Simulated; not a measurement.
A run. Input:

Input:
```yaml
crystal:
  lattice:
    - [4.5388608734, 0.0, 0.0]
    - [0.0, 4.1229900486, 0.0]
    - [-1.8528937647, 0.0, 8.1804980602]
  atoms:
    - { symbol: La, position: [0.0922243687, 0.75, 0.2018311241] }
    - { symbol: La, position: [0.9077756313, 0.25, 0.7981688759] }
    - { symbol: Si, position: [0.8292287714, 0.75, 0.5059750594] }
    - { symbol: Si, position: [0.1707712286, 0.25, 0.4940249406] }
    - { symbol: Si, position: [0.5375929483, 0.25, 0.0922993745] }
    - { symbol: Si, position: [0.4624070517, 0.75, 0.9077006255] }
    - { symbol: Ru, position: [0.619741206, 0.25, 0.3892399225] }
    - { symbol: Ru, position: [0.380258794, 0.75, 0.6107600775] }
kpoints:
  mp_grid: { grid: [9, 10, 5] }
hamiltonian:
  xc: r2scan
  pseudopotentials: { kind: paw }
scf:
  occupations: { method: gaussian, width: 0.05 }
relax:
  f_tol: 0.01
  max_steps: 60
  cell: { stress_tol: 0.015 }
output: { eigenvalues: true }
```

Output (shortened):

```
Pseudopotential: La, paw, valence charge 11
Pseudopotential: Si, paw, valence charge 4
Pseudopotential: Ru, paw, valence charge 16
Functional definition: r2SCAN
Crystal: 8 atoms, lattice volume = 153.087 Å³
Basis set: ecut = 500 eV, 3871 PW (Γ), exchange–correlation on 144×128×256 points (64 copies of the dense FFT grid, shifted against one another)
Bands: 43, of which v1, the nominal top of the filled ones, is band 35 counted from 1 (34 counted from 0)
Symmetry: 4 space group operations
Space group: P21/m (ITA 11), of the structure as read, at distance tolerance 5.3e-5 Å
k-points: 138 of 450
SCF 1 converged in 9 iterations: F = -26874.089607 eV  dr2 = 2.04e-8
relax step   1: F+E_penalty+E_count = -26874.08960652 eV  Δ(F+E_penalty+E_count) = +0.000e0 eV  max|allowed force component| = 2.406e-2 eV/Å  Δτ_max = 0.0000 Å  P = -0.010 GPa  Ω = 153.087 Å³  (9 SCF iters, dr2 threshold 1.00e-7 eV, accepted)
Crystal: 8 atoms, lattice volume = 153.069 Å³
Basis set: ecut = 500 eV, 3867 PW (Γ), exchange–correlation on 144×128×256 points (64 copies of the dense FFT grid, shifted against one another)
SCF 2 converged in 7 iterations: F = -26874.089776 eV  dr2 = 8.68e-9
relax step   2: F+E_penalty+E_count = -26874.08977587 eV  Δ(F+E_penalty+E_count) = -1.694e-4 eV  max|allowed force component| = 1.764e-2 eV/Å  Δτ_max = 0.0044 Å  P = -0.018 GPa  Ω = 153.069 Å³  energy of the carried Pulay correction = +4.563e-6 eV  (7 SCF …
Crystal: 8 atoms, lattice volume = 153.060 Å³
SCF 3 converged in 7 iterations: F = -26874.089884 eV  dr2 = 2.53e-9
relax step   3: F+E_penalty+E_count = -26874.08988412 eV  Δ(F+E_penalty+E_count) = -1.083e-4 eV  max|allowed force component| = 7.663e-3 eV/Å  Δτ_max = 0.0024 Å  P = -0.004 GPa  Ω = 153.060 Å³  energy of the carried Pulay correction = +6.912e-6 eV  (7 SCF …
Crystal: 8 atoms, lattice volume = 153.064 Å³
SCF 4 converged in 7 iterations: F = -26874.089890 eV  dr2 = 4.87e-10
relax step   4: F+E_penalty+E_count = -26874.08989022 eV  Δ(F+E_penalty+E_count) = -6.101e-6 eV  max|allowed force component| = 1.038e-2 eV/Å  Δτ_max = 0.0015 Å  P = -0.021 GPa  Ω = 153.064 Å³  energy of the carried Pulay correction = +5.985e-6 eV  (7 SCF …
Crystal: 8 atoms, lattice volume = 153.037 Å³
SCF 5 converged in 6 iterations: F = -26874.089926 eV  dr2 = 3.09e-9
relax step   5: F+E_penalty+E_count = -26874.08992588 eV  Δ(F+E_penalty+E_count) = -3.566e-5 eV  max|allowed force component| = 3.307e-3 eV/Å  Δτ_max = 0.0011 Å  P =  0.000 GPa  Ω = 153.037 Å³  energy of the carried Pulay correction = +1.273e-5 eV  (6 SCF …
Crystal: 8 atoms, lattice volume = 153.037 Å³
SCF 6 converged in 6 iterations: F = -26874.089910 eV  dr2 = 4.17e-12
relax step   6: F+E_penalty+E_count = -26874.08990984 eV  Δ(F+E_penalty+E_count) = +1.604e-5 eV  max|allowed force component| = 3.322e-3 eV/Å  Δτ_max = 0.0000 Å  P =  0.000 GPa  Ω = 153.037 Å³  stress off target by 1.35e-2 GPa  SCF on the basis re-selected at …
SCF converged after 6 iterations
Free energy (F): -26874.089910 eV
Harris-Foulkes:  -26874.089910 eV  (|F-HF|=1.09e-11)
Internal energy: -26874.086022 eV  (E = F + TS)
E sigma→0 (E₀):  -26874.087966 eV
Entropy (-TS):   -0.003888 eV (-0.486 meV/atom)
Fermi energy:    13.159988 eV
--- Per-component energies (eV) ---
  E_band       = -382.551899
  E_kinetic    = 1587.002472
  E_local      = -5829.265638  (includes V_loc(G=0)·N_el)
  E_nonlocal   = 972.294533
  E_hartree    = 2240.879853
  E_xc         = -845.017535
  E_vxc        = -1063.204915  (∫ρ·V_xc dr)
  E_paw        = -19911.685922  (= ΣΔE_a)
  E_vpaw       = -593.719078  (= ΣTr[D̂ρ^β])
  E_aug_tail   = 0.000211  (compensation charges beyond the density's cutoff)
  E_vtau       = 62.580804  (kinetic-family band-sum trace: ∫τ·v_τ [+ j·A + Jᵃ·Aᵃ] dr)
  E_ewald      = -5087.503377
  E_core_change = -0.790618  (= ΣΔE_core)
  E_smearing   = -0.003888  (= −TS)
  E_closure    = 0.000000  (closes the sum)
  Σ components = -26874.089910   (vs F -26874.089910, Δ=0.00e0)
--- Forces (eV/Å), atoms counted from 1 ---
  atom   1  La     0.00033786     0.00000000     0.00022168
  atom   2  La    -0.00033786     0.00000000    -0.00022168
  atom   3  Si    -0.00113372     0.00000000     0.00138284
  atom   4  Si     0.00113372     0.00000000    -0.00138284
  atom   5  Si    -0.00116908     0.00000000     0.00145927
  atom   6  Si     0.00116908     0.00000000    -0.00145927
  atom   7  Ru    -0.00041658     0.00000000     0.00332215
  atom   8  Ru     0.00041658     0.00000000    -0.00332215
  max |Σ_I F_I| component: 4.34e-19 eV/Å
--- Stress (GPa, compression-positive) ---
        0.004022       0.000000      -0.005569
        0.000000      -0.013516       0.000000
       -0.005569       0.000000       0.009354
  P = ⅓ Tr σ =  0.0000 GPa ( 0.000 kbar)
--- Band table (eV; the first three rows and the last of 138) ---
  k-point 0: bands = ["-61.2601", "-61.2500", "-30.6149", "-30.5836", "-30.5358", "-30.5162", "-30.4807", "-30.4789", "-20.2423", "-20.1908", "-4.0579", "-3.6540", "-3.5338", "-3.4846", "-3.4738", "-3.3496", "2.0451", "3.5240", "6.0267", "6.5208", "8.2773", …
  k-point 1: bands = ["-61.2601", "-61.2500", "-30.6149", "-30.5836", "-30.5358", "-30.5162", "-30.4807", "-30.4789", "-20.2416", "-20.1915", "-4.0310", "-3.6627", "-3.5328", "-3.5132", "-3.4735", "-3.3499", "2.1399", "3.4032", "6.0244", "6.6002", "8.2956", …
  k-point 2: bands = ["-61.2601", "-61.2500", "-30.6149", "-30.5836", "-30.5358", "-30.5162", "-30.4807", "-30.4789", "-20.2403", "-20.1928", "-3.9762", "-3.6901", "-3.5571", "-3.5311", "-3.4730", "-3.3505", "2.3407", "3.1643", "6.0203", "6.7266", "8.3455", …
  k-point 137: bands = ["-61.2548", "-61.2548", "-30.6073", "-30.6073", "-30.5287", "-30.5287", "-30.4766", "-30.4766", "-20.1835", "-20.1835", "-3.8985", "-3.8985", "-3.7365", "-3.7365", "-3.5514", "-3.5514", "4.4683", "4.4683", "4.9155", "4.9155", "7.8516", …
--- Relaxed structure (5 steps of the walk, 5 accepted, 1 SCFs on fresh bases) ---
  F+E_penalty+E_count = -26874.08990984 eV   max|allowed force component| = 3.322e-3 eV/Å   (the final SCF, on the basis selected at the relaxed cell)
  cell:  # Å, volume = 153.0373 Å³
    - [4.543756337750752, 0.0, 0.0031464823079002066]
    - [0.0, 4.115898632645803, 0.0]
    - [-1.849221253576537, 0.0, 8.181816482324225]
  atoms:
    - { symbol: La, position: [0.0920672565534859, 0.75, 0.20159091024788894] }
    - { symbol: La, position: [0.9079327434465143, 0.25, 0.7984090897521111] }
    - { symbol: Si, position: [0.8296647734334094, 0.75, 0.5063686564959595] }
    - { symbol: Si, position: [0.1703352265665907, 0.25, 0.4936313435040404] }
    - { symbol: Si, position: [0.5381444833632616, 0.25, 0.09218085311803649] }
    - { symbol: Si, position: [0.4618555166367385, 0.75, 0.9078191468819635] }
    - { symbol: Ru, position: [0.6200105906804262, 0.25, 0.3894396182725424] }
    - { symbol: Ru, position: [0.37998940931957403, 0.75, 0.6105603817274577] }
```

Cost: around 17 core-minutes (rough) on shared cores.

Space group P2_1/m. The first step of the workflow began from a Materials Project structure, measured or hypothetical; the Crystallography Open Database copy checked does not list it. Its standing as an ambient phase is unchecked. The r²SCAN relaxation kept the symmetry of its start; its stability against distortions is not shown here. No spin polarisation was allowed. Scalar-relativistic: spin–orbit coupling is off unless named, which matters more the heavier the elements.

Potentials: the later of the program's two PAW sets.

The program is a plane-wave DFT code.
